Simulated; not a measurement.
CmF3 (space group I4/mmm, from a cell of LaF3)

Level of theory: DFT, PBEsol, scalar-relativistic, collinear spin; plane waves to 420 eV with PAW datasets, 8×8×8 k-mesh, Gaussian smearing of 0.05 eV; PAW files: the program's generated set soft_2.

Space group I4/mmm (No. 139). a = 3.719 Å, b = 3.719 Å, c = 6.569 Å, α = 90.00°, β = 90.00°, γ = 90.00°
```csv
atom,site,symmetry,x,y,z
Cm,2a,4/mmm,0.0000,0.0000,0.0000
F,4d,-4m2,0.5000,0.0000,0.2500
F,2b,4/mmm,0.5000,0.5000,0.0000
```

The start was a prototype's sites filled with these elements, not a measured cell.

Magnetic state: ferromagnetic, site spin moments Cm 6.53 μB.

Which orbitals make up the states within about 0.6 eV of each band edge?

Valence edge: Cm 5f 86 %, F 2p 13 %. Conduction edge: Cm 5f 98 %. Shares are among the projected shells; the gap is 2.81 eV.

Density of states (tetrahedra, averaged over 0.3 eV; states/eV per cell of 4 atoms; energy in eV from the Fermi level):

| E (eV) | DOS |
| --- | --- |
| -6.70 | 2.6 |
| -6.40 | 4.5 |
| -6.10 | 5.2 |
| -5.80 | 5.0 |
| -5.50 | 4.7 |
| -5.20 | 3.7 |
| -4.90 | 3.6 |
| -4.60 | 3.5 |
| -4.30 | 3.4 |
| -4.00 | 5.4 |
| -3.70 | 5.4 |
| -3.40 | 2.3 |
| -3.10 | 3.7 |
| -2.80 | 2.5 |
| -2.50 | 0.1 |
| -2.20 | 12.3 |
| -1.90 | 6.8 |
| -1.60 | 4.1 |
| -1.30 | 0.0 |
| -1.00 | 0.0 |
| -0.70 | 0.0 |
| -0.40 | 0.0 |
| -0.10 | 0.0 |
| 0.20 | 0.0 |
| 0.50 | 0.0 |
| 0.80 | 0.0 |
| 1.10 | 0.0 |
| 1.40 | 2.0 |
| 1.70 | 13.0 |
| 2.00 | 8.2 |
| 2.30 | 0.2 |
| 2.60 | 0.0 |
| 2.90 | 0.0 |
| 3.20 | 0.1 |
| 3.50 | 0.2 |
| 3.80 | 0.3 |
| 4.10 | 0.5 |

Formal charges Cm³⁺, F⁻ leave Cm³⁺ with an open 5f⁷ shell. A part-filled shell gives a gap only if something splits it: here on each such atom exchange fills one spin channel and leaves the other empty, so the half-filled shell acts almost as a closed one, and the gap is 2.81 eV.

Without a U the empty f levels lie too low, so this edge is partly the functional's doing; with a U it could pass to the Cm d band and the gap widen.

Hund's first rule gives Cm³⁺ with 7 f electrons 7 unpaired spins, a spin moment of 7 μB; the run has 6.53 μB on Cm (atomic spheres) and 7.14 f electrons on orthogonalised orbitals. The moment is close to the ion's, so in this run the shell is localised and nearly fully polarised.

Semilocal functionals without a U place occupied f levels too high and empty ones too low, so gaps that touch them come out too small. No spin–orbit coupling, a notable omission for heavy elements. The run wasn't fully tested for a lower electronic state. Site moments are of spin, integrated over atomic spheres. No antiparallel order was tried.

Run time: the run behind this (4 atoms in its input, 2 SCF iterations) took 9.2 s of wall time on 4 threads (processor not recorded). The program was a development build.
